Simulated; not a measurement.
Fe3Ge2:
```xyz
5
Lattice="4.0014 0.0000 0.0000 -2.0007 3.4653 0.0000 0.0000 0.0000 4.9529" Properties=species:S:1:pos:R:3 pbc="T T T"
Fe     0.0000     0.0000     3.6810
Fe     0.0000     0.0000     1.2719
Fe     2.0007     1.1551     0.0000
Ge     2.0007     1.1551     2.4765
Ge     0.0000     2.3102     0.0000
```
The run started spin-polarised and ended ferromagnetic, with small opposite moments on Ge.

Relaxed with r²SCAN. Special points in fractions of this cell's reciprocal vectors: Γ (0.000, 0.000, 0.000); M (0.500, 0.000, 0.000); K (0.333, 0.333, 0.000); A (0.000, 0.000, 0.500); L (0.500, 0.000, 0.500); H (0.333, 0.333, 0.500).

Q: List the band energies nearest the Fermi level at these points for r²SCAN (plane waves, PAW).

A: In eV from the Fermi level; about four levels below and three above (degenerate sets whole), none deeper than 8.9 eV; points with the same levels are listed once.

```csv
k,below,above
Γ ↑,-1.75 -1.72 -1.72 -0.41,1.82 1.82 3.09
M ↑,-1.99 -1.94 -1.78 -1.17,0.13 2.04 4.05
K ↑,-2.11 -1.52 -1.18 -1.05,0.98 1.14 1.31
A ↑,-2.18 -2.18 -1.99 -1.99,0.67 1.97 2.99 2.99
L ↑,-2.55 -2.37 -1.79 -1.36,0.14 1.45 2.07
H ↑,-1.76 -1.47 -1.47 -0.36,5.12 5.90 7.50
Γ ↓,-1.64 -1.64 -0.70 -0.70,1.07 1.33 1.33
M ↓,-2.24 -1.30 -1.23 -0.94,0.10 0.38 0.72
K ↓,-1.40 -0.42 -0.23 -0.12,0.62 0.91 1.28
A ↓,-1.20 -1.20 -0.58 -0.58,0.25 1.00 1.06 1.06
L ↓,-1.24 -0.84 -0.64 -0.08,0.17 0.60 0.73
H ↓,-1.11 -0.91 -0.57 -0.25,0.23 0.55 1.15
```

Space group P-6m2. The first step of the workflow began from a Materials Project structure, measured or hypothetical; the Crystallography Open Database copy checked does not list it. Whether it is the stable phase at ambient conditions was not checked. The r²SCAN relaxation kept the symmetry of its start; its stability against distortions is not shown here. The final state is ferromagnetic, the only order run, not a proven ground state. Other orbital occupations within this spin state were not tried. For itinerant 3d metals, meta-GGAs of the SCAN family and hybrids are commonly reported to give too large moments. Scalar-relativistic: spin–orbit coupling is off unless named, which matters more the heavier the elements.

Potentials: the later of the program's two PAW sets.
